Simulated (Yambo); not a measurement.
Yambo run on Ag$_{2}$HgS$_{2}$ (space group P2_1/c, No. 14). The wavefunctions are norm-conserving PBEsol (Quantum ESPRESSO, 82 Ry, without SOC) ones on a 4×1×2 mesh (70 occupied bands); a = 4.1981 Å, b = 7.9802 Å, c = 6.8231 Å, α = 90.00°, β = 110.24°, γ = 90.00°.

Yambo input:

```
rim_cut
gw0
dyson
el_el_corr
HF_and_locXC
ppa
em1d
RandQpts= 1000000
RandGvec= 1 Ry
EXXRLvcs= 82 Ry
VXCRLvcs= 328 Ry
Chimod= "HARTREE"
% BndsRnXp
 25 | 264 |
%
NGsBlkXp= 6 Ry
% LongDrXp
 1.0 | 1.0 | 1.0 |
%
PPAPntXp= 55 eV
% GbndRnge
 1 | 264 |
%
GTermKind= "BG"
DysSolver= "n"
ExtendOut
% QPkrange
 1 | 1 | 70 | 71 |
%
```

k points by index: 1 = Γ.

Table of the .qp output:

```
#    K-point    Band    Eo [eV]    E [eV]    E-Eo [eV]    Vxc [eV]    Vnlxc [eV]    Sc|Eo [eV]    Sc|E [eV]    dSc/dw|Eo [eV]    Re(Z)    Im(Z)
#
    1    70    0.000000    -0.330360    -0.330360    -16.94462    -19.96159    2.601999    2.686612    -6.967725    0.796139    -0.001205
    1    71    0.346243    0.526271    0.180028    -14.94312    -12.20237    -2.518639    -2.560721    -6.358940    0.810577    -0.001114
```
(The two width columns are left out.) Convergence of these settings isn't established.

Geometry of the Materials Project entry, not relaxed at this level.
